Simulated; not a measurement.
Input file for the program:

Input:
```yaml
crystal:
  lattice:
    - [3.7707518397, 0.0, 0.0]
    - [-1.8853759199, 3.2655668846, 0.0]
    - [0.0, 0.0, 33.0]
  periodic: [true, true, false]
  atoms:
    - { symbol: Se, position: [0.6666666667, 0.3333333333, 0.5478229939] }
    - { symbol: Sn, position: [0.0, 0.0, 0.5] }
    - { symbol: Se, position: [0.3333333333, 0.6666666667, 0.4521770061] }
kpoints:
  mp_grid: { grid: [12, 12, 1] }
basis: { xc_grid: 2 }
hamiltonian:
  xc: lda
  pseudopotentials: { kind: paw }
scf:
  occupations: { method: gaussian, width: 0.01 }
relax:
  f_tol: 0.002
  max_steps: 80
  cell: { stress_2d_tol: 0.01 }
output:
  eigenvalues: true
```

Output (shortened):

```
Pseudopotential: Se, paw, valence charge 16
Pseudopotential: Sn, paw, valence charge 14
Functional definition: SPW92
Crystal: 3 atoms, lattice volume = 406.350 Å³
Basis set: ecut = 420 eV, 7995 PW (Γ), exchange–correlation on 54×54×450 points (8 copies of the dense FFT grid, shifted against one another)
Bands: 28, of which v1, the nominal top of the filled ones, is band 23 counted from 1 (22 counted from 0)
Symmetry: 12 space group operations
Space group: P-3m1 (ITA 164), of the structure as read, at distance tolerance 7.4e-5 Å
k-points: 19 of 144
SCF 1 converged in 9 iterations: F = -16646.864957 eV  dr2 = 2.94e-11
relax step   1: F+E_penalty+E_count = -16646.86495724 eV  Δ(F+E_penalty+E_count) = +0.000e0 eV  max|allowed force component| = 6.449e-4 eV/Å  Δτ_max = 0.0000 Å  P = -0.037 N/m  Ω = 406.350 Å³  fix = [c, alpha, beta]  reactions: c  0.000 N/m  (9 SCF iters, dr2 …
Crystal: 3 atoms, lattice volume = 406.007 Å³
SCF 2 converged in 4 iterations: F = -16646.864988 eV  dr2 = 1.13e-9
relax step   2: F+E_penalty+E_count = -16646.86498774 eV  Δ(F+E_penalty+E_count) = -3.050e-5 eV  max|allowed force component| = 2.570e-3 eV/Å  Δτ_max = 0.0007 Å  P = -0.004 N/m  Ω = 406.007 Å³  energy of the carried Pulay correction = +1.944e-5 eV  fix = [c, …
Crystal: 3 atoms, lattice volume = 405.909 Å³
SCF 3 converged in 6 iterations: F = -16646.864963 eV  dr2 = 2.97e-11
relax step   3: F+E_penalty+E_count = -16646.86496328 eV  Δ(F+E_penalty+E_count) = +2.446e-5 eV  max|allowed force component| = 1.747e-2 eV/Å  Δτ_max = 0.0018 Å  P = +0.039 N/m  Ω = 405.909 Å³  energy of the carried Pulay correction = +2.498e-5 eV  fix = [c, …
Crystal: 3 atoms, lattice volume = 406.006 Å³
SCF 4 converged in 8 iterations: F = -16646.864988 eV  dr2 = 8.84e-14
relax step   4: F+E_penalty+E_count = -16646.86498843 eV  Δ(F+E_penalty+E_count) = -6.843e-7 eV  max|allowed force component| = 3.441e-6 eV/Å  Δτ_max = 0.0002 Å  P =  0.000 N/m  Ω = 406.006 Å³  energy of the carried Pulay correction = +1.948e-5 eV  fix = [c, …
Crystal: 3 atoms, lattice volume = 406.006 Å³
SCF 5 converged in 8 iterations: F = -16646.864968 eV  dr2 = 5.16e-13
relax step   5: F+E_penalty+E_count = -16646.86496811 eV  Δ(F+E_penalty+E_count) = +2.032e-5 eV  max|allowed force component| = 1.284e-5 eV/Å  Δτ_max = 0.0000 Å  P =  0.000 N/m  Ω = 406.006 Å³  fix = [c, alpha, beta]  reactions: c  0.000 N/m  stress off …
SCF converged after 8 iterations
Free energy (F): -16646.864968 eV
Harris-Foulkes:  -16646.864968 eV  (|F-HF|=2.55e-11)
Internal energy: -16646.864968 eV  (E = F + TS)
E sigma→0 (E₀):  -16646.864968 eV
Fermi energy:    -5.782667 eV
--- Per-component energies (eV) ---
  E_band       = -1513.356231
  E_kinetic    = 427.961437
  E_local      = -108998.546279  (includes V_loc(G=0)·N_el)
  E_nonlocal   = -1205.025115
  E_hartree    = 54246.060006
  E_xc         = -585.069502
  E_vxc        = -294.556138  (∫ρ·V_xc dr)
  E_paw        = -7653.388795  (= ΣΔE_a)
  E_vpaw       = 64.691174  (= ΣTr[D̂ρ^β])
  E_aug_tail   = -0.001248  (compensation charges beyond the density's cutoff)
  E_ewald      = 47116.284905
  E_core_change = 4.859623  (= ΣΔE_core)
  E_smearing   =  0.000000  (= −TS)
  E_closure    = 0.000000  (closes the sum)
  Σ components = -16646.864968   (vs F -16646.864968, Δ=0.00e0)
--- Forces (eV/Å), atoms counted from 1 ---
  atom   1  Se     0.00000000     0.00000000     0.00001284
  atom   2  Sn     0.00000000     0.00000000     0.00000000
  atom   3  Se     0.00000000     0.00000000    -0.00001284
  max |Σ_I F_I| component: 9.25e-18 eV/Å
--- 2D stress c σ (N/m, compression-positive) ---
       -0.000024       0.000000       0.000000
        0.000000      -0.000024       0.000000
        0.000000       0.000000       0.000000
  P = ½ c Tr σ =  0.0000 N/m
--- Band table (eV; the first three rows and the last of 19) ---
  k-point 0: bands = ["-53.0591", "-53.0591", "-53.0591", "-53.0591", "-53.0349", "-53.0349", "-53.0346", "-53.0346", "-53.0249", "-53.0248", "-27.2431", "-27.2431", "-27.1949", "-27.1828", "-27.1828", "-20.0029", "-18.5658", "-11.9540", "-7.4265", "-6.6258", …
  k-point 1: bands = ["-53.0591", "-53.0591", "-53.0591", "-53.0591", "-53.0349", "-53.0349", "-53.0346", "-53.0346", "-53.0249", "-53.0247", "-27.2464", "-27.2400", "-27.1927", "-27.1851", "-27.1827", "-19.9317", "-18.5135", "-11.9645", "-7.4033", "-7.2959", …
  k-point 2: bands = ["-53.0591", "-53.0591", "-53.0590", "-53.0589", "-53.0349", "-53.0349", "-53.0347", "-53.0346", "-53.0248", "-53.0247", "-27.2564", "-27.2321", "-27.1921", "-27.1849", "-27.1816", "-19.7228", "-18.3684", "-12.0368", "-8.4488", "-7.4862", …
  k-point 18: bands = ["-53.0588", "-53.0587", "-53.0587", "-53.0587", "-53.0351", "-53.0349", "-53.0349", "-53.0346", "-53.0244", "-53.0244", "-27.2605", "-27.2605", "-27.1844", "-27.1844", "-27.1584", "-17.9326", "-17.9326", "-13.5309", "-10.0072", …
  ° read free of the cell's end (the report's vacuum.weakly_bound_levels)
--- Relaxed structure (4 steps of the walk, 3 accepted, 1 SCFs on fresh bases) ---
  F+E_penalty+E_count = -16646.86496811 eV   max|allowed force component| = 1.284e-5 eV/Å   (the final SCF, on the basis selected at the relaxed cell)
  cell:  # Å, volume = 406.0060 Å³
    - [3.7691544613875054, 2.8855358221381052e-11, 8.519707203908883e-86]
    - [-1.884577230718742, 3.264183514334605, -1.6289561250048718e-85]
    - [7.456081696232594e-85, -1.2156552488958995e-84, 33.0]
  atoms:
    - { symbol: Se, position: [0.6666666666666665, 0.3333333333333333, 0.5478373562048173] }
    - { symbol: Sn, position: [0.0, 0.0, 0.49999999999999994] }
    - { symbol: Se, position: [0.3333333333333333, 0.6666666666666665, 0.45216264379518256] }
```

Cost: around 90 core-seconds (rough) on shared cores.

A layer that has been made, often on a substrate. Symmetry was held in the LDA relaxation; its stability against distortions is not shown here. Scalar-relativistic: spin–orbit coupling is off unless named, which matters more the heavier the elements.

Potentials: the later of the program's two PAW sets.

The program is a plane-wave DFT code.
